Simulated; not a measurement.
A starting guess for Bi:

```
CELL_PARAMETERS angstrom
      0.00000     2.51458     2.51458
      2.51458     0.00000     2.51458
      2.51458     2.51458     0.00000
ATOMIC_POSITIONS crystal
  Bi 0.00000 0.00000 0.00000
```

**Question.** What pressure does PBE in a plane-wave PAW code find here?

**Answer.** 0.2 GPa.

**Question.** Cell and atoms are relaxed under the start's symmetry. What changes?

**Answer.** The volume grows by 0.4 % and the energy changes by 0 meV/atom; space group Fm-3m. Structure at the end of this first relaxation, on a coarse k-mesh:
```
CELL_PARAMETERS angstrom
      0.00000     2.51778     2.51778
      2.51778     0.00000     2.51778
      2.51778     2.51778     0.00000
ATOMIC_POSITIONS crystal
  Bi 0.00000 0.00000 0.00000
```

The start of the workflow was typed in or built on a structure type; neither database checked (COD, Materials Project) lists it. It is not the phase usual at ambient conditions (space group No. 166). The PBE relaxation kept the symmetry of its start; whether a distortion lowers the energy is not shown. Spin–orbit coupling is left out wherever it is not named.

Potentials: the later of the program's two PAW sets.
